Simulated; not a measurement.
Cu2Se in space group F-43m (No. 216; Cu on 4c, Cu on 4b, Se on 4a) at seven volumes, the unnamed program at the r²SCAN level (PAW), scaled uniformly. One row is withheld.

| V (Å³/atom) | P (GPa) |
|---|---|
| 14.331 | 11.69 |
| 14.804 | 7.09 |
| 15.276 | ? |
| 15.749 | 0.00 |
| 16.221 | -2.71 |
| 16.693 | -4.99 |
| 17.166 | -6.90 |

Question: Fit the shown pressures and predict the withheld one.

Answer: P = (3/2)B₀(x^(7/2) − x^(5/2))[1 + (3/4)(B′ − 4)(x − 1)] with x = (V₀/V)^(2/3). Least squares on the six rows gives V₀ = 15.749 Å³/atom, B₀ = 98.6 GPa, B′ = 4.83. At V = 15.276, x = 1.0205 and P = 3.24 GPa. The run itself gave 3.24 GPa.

The workflow started from an entry of the Crystallography Open Database (COD). Whether it is the stable phase at ambient conditions was not checked. The r²SCAN relaxation kept the symmetry of its start. At this level the phase is mechanically unstable. No spin polarisation was allowed.

Potentials: the later of the program's two PAW sets.
